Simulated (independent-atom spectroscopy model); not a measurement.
## Ion backscattering of ZrCu₂

Material: ZrCu₂, density 7.952 g/cm³ (from a DFT-relaxed cell). Simulated ion backscattering from a thin film (Rutherford cross sections with L'Ecuyer screening, mean atomic weights, no energy loss or resonances); ideal resolution, and atoms about as light as the ion give no peak.

Conditions: 0.2 MeV ¹H ions, scattering angle 160°.

| energy (keV) | assignment | relative intensity | kinematic factor | cross section (b/sr) |
| --- | --- | --- | --- | --- |
| 188.1 | Cu | 100.0 | 0.9404 | 28.3 |
| 191.6 | Zr | 94.0 | 0.9581 | 53.2 |
